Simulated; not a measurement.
CoGe in space group P2_13 (No. 198; Co on 4a, Ge on 4a) at seven volumes, r²SCAN in a plane-wave PAW code, atoms relaxed at each in a fixed cubic cell. One row is withheld.

```json
[
 {"V (Å³/atom)": "10.927", "P (GPa)": "21.66"},
 {"V (Å³/atom)": "11.287", "P (GPa)": "?"},
 {"V (Å³/atom)": "11.647", "P (GPa)": "5.81"},
 {"V (Å³/atom)": "12.008", "P (GPa)": "0.00"},
 {"V (Å³/atom)": "12.368", "P (GPa)": "-4.59"},
 {"V (Å³/atom)": "12.728", "P (GPa)": "-8.09"},
 {"V (Å³/atom)": "13.088", "P (GPa)": "-10.72"}
]
```

Q: Fit the shown pressures and predict the withheld one.

A: P = (3/2)B₀(x^(7/2) − x^(5/2))[1 + (3/4)(B′ − 4)(x − 1)] with x = (V₀/V)^(2/3). Least squares on the six rows gives V₀ = 12.009 Å³/atom, B₀ = 168 GPa, B′ = 6.71. At V = 11.287, x = 1.0422 and P = 12.80 GPa. The run itself gave 12.97 GPa.

The workflow started from a Materials Project entry (that database holds measured and hypothetical structures alike); the Crystallography Open Database copy checked does not list it. Whether it is the stable phase at ambient conditions was not checked. The cell was relaxed with r²SCAN under the symmetry of its start; its stability against distortions is not shown here. No spin polarisation was allowed.

Potentials: the later of the program's two PAW sets.
